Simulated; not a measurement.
An input:

Input:
```yaml
crystal:
  lattice:
    - [8.0803454587, 0.0, 0.0]
    - [-4.0401727293, 6.9977844386, 0.0]
    - [0.0, 0.0, 5.6194679226]
  atoms:
    - { symbol: Zr, position: [0.0, 0.7453586906, 0.75] }
    - { symbol: Zr, position: [0.0, 0.2546413094, 0.25] }
    - { symbol: Zr, position: [0.2546413094, 0.0, 0.25] }
    - { symbol: Zr, position: [0.7453586906, 0.0, 0.75] }
    - { symbol: Zr, position: [0.2546413094, 0.2546413094, 0.75] }
    - { symbol: Zr, position: [0.7453586906, 0.7453586906, 0.25] }
    - { symbol: Zr, position: [0.3333333333, 0.6666666667, 0.5] }
    - { symbol: Zr, position: [0.6666666667, 0.3333333333, 0.5] }
    - { symbol: Zr, position: [0.6666666667, 0.3333333333, 0.0] }
    - { symbol: Zr, position: [0.3333333333, 0.6666666667, 0.0] }
    - { symbol: Ge, position: [0.3875971045, 0.0, 0.75] }
    - { symbol: Ge, position: [0.6124028955, 0.0, 0.25] }
    - { symbol: Ge, position: [0.3875971045, 0.3875971045, 0.25] }
    - { symbol: Ge, position: [0.6124028955, 0.6124028955, 0.75] }
    - { symbol: Ge, position: [0.0, 0.3875971045, 0.75] }
    - { symbol: Ge, position: [0.0, 0.6124028955, 0.25] }
kpoints:
  mp_grid: { grid: [6, 6, 7] }
hamiltonian:
  xc: r2scan
  pseudopotentials: { paw: { folder: ./paw }, kind: paw }
scf:
  occupations: { method: gaussian, width: 0.05 }
relax:
  f_tol: 0.01
  max_steps: 60
  cell: { stress_tol: 0.015 }
output: { eigenvalues: true }
```

How many symmetry operations and irreducible k-points will the run report?

24 operations, 28 of 252 k-points.

With a cutoff of 500 eV, how many plane waves at Γ?

8079.

It took very roughly 16 core-minutes on shared server cores.

Space group P6_3/mcm. The workflow started from a Materials Project entry (that database holds measured and hypothetical structures alike); the Crystallography Open Database copy checked does not list it. Whether it is the stable phase at ambient conditions was not checked. The r²SCAN relaxation kept the symmetry of its start; its stability against distortions is not shown here. No spin polarisation was allowed.

Potentials: the earlier of the program's two PAW sets. The files were generated under PBE; for other functionals the program regenerates the frozen cores, and for LDA and PBEsol the local potential too.

The program is a plane-wave DFT code.
